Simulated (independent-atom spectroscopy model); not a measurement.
Simulated: specular X-ray reflectivity by Parratt recursion with Névot-Croce roughness and Henke factors; no beam divergence or background; θ is the grazing angle of incidence, not 2θ. Photon energy 6930.3 eV (λ = 1.7890 Å).

Q: A film of BaTiO₃ lies on Al₂O₃ (density 3.95 g/cm³, roughness 0.83 nm). What thickness, density and surface roughness give this curve?

(θ (°), log₁₀ R): (0.080, -0.03), (0.110, -0.04), (0.140, -0.05), (0.170, -0.06), (0.200, -0.08), (0.230, -0.09), (0.260, -0.12), (0.290, -0.15), (0.320, -0.19), (0.350, -0.28), (0.380, -0.49), (0.410, -0.77), (0.440, -1.05), (0.470, -1.24), (0.500, -1.38), (0.530, -1.65), (0.560, -1.68), (0.590, -1.79), (0.620, -2.05), (0.650, -2.07), (0.680, -2.10), (0.710, -2.34), (0.740, -2.45), (0.770, -2.39), (0.800, -2.52), (0.830, -2.76), (0.860, -2.73), (0.890, -2.71), (0.920, -2.91), (0.950, -3.08), (0.980, -2.99), (1.010, -3.02), (1.040, -3.25), (1.070, -3.35), (1.100, -3.25), (1.130, -3.32), (1.160, -3.55), (1.190, -3.60), (1.220, -3.51), (1.250, -3.60)

A: The curve was made with thickness 41.8 nm, density 5.85 g/cm³ and roughness 0.66 nm. In a fit the fringe spacing fixes the thickness, the fringe contrast, and the critical angle where the film's is the higher one, the density, and the decay at high angle the roughness. Three successive clear minima on this grid, from 0.95° to 1.19°, give λ/(2Δsin θ) ≈ 43 nm without a refraction correction.
